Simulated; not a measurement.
One crystal and one scan (frozen-phonon scan) at two levels, PBE (plane waves to 420 eV, PAW, scalar-relativistic) and PBEsol (plane waves to 420 eV, PAW, scalar-relativistic), each from its own relaxed cell and on its own mesh. The cell shown is that of PBE.

hypothetical TaAs (CsCl type)

```
CELL_PARAMETERS angstrom
      6.42904     0.00000     0.00000
      3.21452     3.21452     0.00000
      0.00000     0.00000     3.21452
ATOMIC_POSITIONS crystal
  Ta 0.00000 0.00000 0.00000
  Ta 0.50000 0.00000 0.00000
  As 0.00000 0.50000 0.50000
  As 0.50000 0.50000 0.50000
```

A phonon eigenvector at M = (0.5, 0.5, 0.0) is frozen into this cell: atom i moves by Q times the vector below, so Q is the largest atomic displacement, in Å. The cell is held. It is one choice among 2 degenerate patterns. (q is in reciprocal vectors of the primitive cell; the cell shown is doubled to hold the pattern.)

| atom | x | y | z |
|---|---|---|---|
| Ta1 | 0.000 | 1.000 | 0.000 |
| Ta2 | 0.000 | -1.000 | 0.000 |
| As3 | 0.464 | 0.000 | 0.000 |
| As4 | -0.464 | 0.000 | 0.000 |

Spin-orbit coupling is left out, though Ta is heavy. TaAs is run without spin polarisation. TaAs was placed on the CsCl prototype; in this space group it isn't among the measured cells at hand, so it is a hypothetical phase, unless it forms under other conditions. TaAs was relaxed with its symmetry unable to fall. With partly filled bands, energies and forces of such displacements shift with the k mesh and the smearing. Percentages come from the unrounded values.

Results of PBE:

```
Property                                                                                                                                          Result
----------------------------------------------------------------------------------------  --------------------------------------------------------------
Lattice constant a (Å)                                                                                                                             3.215
Harmonic wavenumber from the curvature (finite differences) (cm⁻¹ (negative: imaginary))                                                              95
Shape of the curve                                                                        a single well with its minimum at or next to zero displacement
```

Task: Estimate the PBEsol values.

Result: 
```tsv
quantity	PBEsol	PBE − PBEsol
Lattice constant a (Å)	3.178	+0.037 (+1.1 %)
Harmonic wavenumber from the curvature (finite differences) (cm⁻¹ (negative: imaginary))	101	-6 (-6 %)
```

PBE gives the higher value for: lattice constant a. PBE gives the lower value for: harmonic wavenumber from the curvature. Both give the same shape of the curve: a single well with its minimum at or next to zero displacement.

(For displaced atoms, the force is minus the slope of the energy, and its curvature is a force constant, which sets phonon frequencies.)
